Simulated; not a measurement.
NaBr (rock salt, Fm-3m) under volume change, r²SCAN (plane waves, PAW), scaled uniformly.

```csv
V (Å³/atom),E − E(relaxed) (meV/atom),P (GPa),gap on the k-mesh (eV)
23.930,17.9,2.64,5.32
24.719,___,___,___
25.508,1.8,0.74,5.09
26.297,0.0,0.00,4.98
27.086,___,___,___
27.875,5.9,-1.14,4.80
28.664,12.6,-1.57,4.72
```

### Question
What belongs in the gaps?

### Answer

- 24.719, E − E(relaxed) (meV/atom): 7.5
- 24.719, P (GPa): 1.61
- 24.719, gap on the k-mesh (eV): 5.20
- 27.086, E − E(relaxed) (meV/atom): 1.6
- 27.086, P (GPa): -0.62
- 27.086, gap on the k-mesh (eV): 4.89

### Question
What does a third-order Birch–Murnaghan fit give for V₀, B₀ and B′?

### Answer
V₀ = 26.30 Å³/atom, B₀ = 22.4 GPa, B′ = 4.7.

### Question
How does the gap respond to pressure near equilibrium?

### Answer
dE_g/d ln V ≈ -3.3 eV, so dE_g/dP = −(dE_g/d ln V)/B₀ ≈ 150 meV/GPa (for the gap sampled on this mesh).

The r²SCAN relaxation kept the symmetry of its start; phonons on a q-mesh show no instability. Scalar-relativistic: spin–orbit coupling is off unless named, which matters more the heavier the elements.

Potentials: the later of the program's two PAW sets.
